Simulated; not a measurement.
**BPd₅: relaxation step by step**

The guess for BPd₅ was made by a generator: random cell by space group and Wyckoff sites (P-4m2, No. 115). Lengths were set from tabulated atomic sizes, so they are only a guess.

```
B Pd
1.0
     4.41792    0.00000    0.00000
     0.00000    4.41792    0.00000
     0.00000    0.00000    5.18716
B Pd
1 5
Direct
  0.50000 0.50000 0.00000
  0.76314 0.50000 0.22058
  0.23686 0.50000 0.22058
  0.50000 0.23686 0.77942
  0.50000 0.76314 0.77942
  0.00000 0.00000 0.50000
```

Computed with DFT PBE, scalar-relativistic, plane waves, PAW. Cutoff 420 eV, Gaussian smearing, Γ-centred meshes. Cell and atoms relax first on a coarse mesh and then on a finer one. In between, the cell is made exact in the group found at 0.06 Å. In metals the finer mesh still leaves noise of several meV/atom or more. The steps can't lower the symmetry of their start. No spin polarisation in the relaxation; trial moments died out in a coarse test.

Steps on the 4×4×4 mesh (6 atoms, 12 steps). The free energy counts from the last step; some steps are skipped; the plane-wave basis is renewed at times, which shifts energy and pressure.

```
step  ΔF (meV/atom)  V (Å³/atom)  P (GPa)  largest force component (eV/Å)
   1         1682.4        16.87    64.50                           7.907
   2          771.9        18.68    30.79                           5.018
   3          195.8        19.30    13.30                           2.122
   5           31.6        20.64     0.40                           0.120
   6           31.2        20.74    -0.08                           0.042
   7           31.2        20.73     0.02                           0.006
   8           10.6        20.73     1.89                           0.013
  10            0.5        21.11    -0.58                           0.106
  11            0.1        21.02    -0.27                           0.037
  12            0.0        21.02    -0.28                           0.037
```

The relaxed structure, after a last relaxation on the converged mesh:

```
B Pd
1.0
     5.21411    0.00000    0.00000
     0.00000    5.21411    0.00000
     0.00000    0.00000    4.62536
B Pd
1 5
Direct
  0.50000 0.50000 0.00000
  0.76152 0.50000 0.30050
  0.23848 0.50000 0.30050
  0.50000 0.23848 0.69950
  0.50000 0.76152 0.69950
  0.00000 0.00000 0.50000
```

The symmetry stays P-4m2 (No. 115). The volume per atom grows by 24.2 %, from 16.9 to 21.0 Å³. The shortest distance goes from 1.63 Å (B–Pd) to 1.95 Å (B–Pd). The ratio c/a of the conventional cell changes by a factor of 0.76. The energy falls by about 1.7 eV/atom (the start's value is from the coarse mesh). B has 4 Pd at 1.95 Å; around Pd on a site of symmetry m lie 1 B at 1.95 Å, 1 Pd at 2.49 Å, 3 Pd at 2.67–2.73 Å and 2 Pd at 3.03 Å; around Pd on a site of symmetry -4m2 lie 8 Pd at 3.03 Å.

```
Volume per atom                          : 20.96 Å³
Density                                  : 7.17 g/cm³
Formation energy                         : +0.57 eV/atom
Gap on the 8×8×8 mesh of the 6-atom cell : 0 eV (a metal)
```

Energies over the elements count from the elements' standard structures at the same level, with no fitted energy shifts.

The last run used Gaussian smearing of 0.10 eV. A structure relaxed within its symmetry needn't be a true minimum. In all, the 3 runs took 7.2 min on 1 thread of Arm Neoverse V2, with other jobs on the host.
